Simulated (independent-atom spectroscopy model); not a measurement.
# X-ray reflectivity of HfO₂ / Si

Calculated: specular X-ray reflectivity by Parratt recursion with Névot-Croce roughness and Henke factors; no beam divergence or background; θ is the grazing angle of incidence, not 2θ. Photon energy 8047.8 eV; layers from the top.

```
layer  density (g/cm³)  thickness (nm)  roughness of its top (nm)
 HfO₂             9.42            2.68                        0.4
   Si             2.33       substrate                       0.88
```

```
θ (°)  log₁₀ R
  0.1    -0.02
 0.15    -0.03
  0.2    -0.05
 0.25    -0.41
  0.3    -0.67
 0.35    -0.85
  0.4    -1.02
 0.45    -1.16
  0.5    -1.30
 0.55    -1.44
  0.6    -1.57
 0.65    -1.69
  0.7    -1.82
 0.75    -1.95
  0.8    -2.08
 0.85    -2.21
  0.9    -2.34
 0.95    -2.47
    1    -2.61
 1.05    -2.74
  1.1    -2.88
 1.15    -3.02
  1.2    -3.16
 1.25    -3.30
  1.3    -3.44
 1.35    -3.57
  1.4    -3.69
 1.45    -3.81
  1.5    -3.91
 1.55    -4.01
  1.6    -4.09
 1.65    -4.16
  1.7    -4.23
 1.75    -4.29
  1.8    -4.35
 1.85    -4.41
  1.9    -4.47
 1.95    -4.52
    2    -4.58
 2.05    -4.64
  2.1    -4.71
 2.15    -4.77
  2.2    -4.84
 2.25    -4.91
  2.3    -4.98
 2.35    -5.05
  2.4    -5.12
 2.45    -5.19
  2.5    -5.26
 2.55    -5.33
  2.6    -5.41
 2.65    -5.48
  2.7    -5.55
 2.75    -5.62
  2.8    -5.69
 2.85    -5.77
  2.9    -5.84
 2.95    -5.91
    3    -5.98
 3.05    -6.05
```

The reflectivity stays below one half from 0.25° on. Away from its ends the grid shows no minima deeper than 0.02 in log₁₀ R, and log₁₀ R is -6.1 at 3.05°.
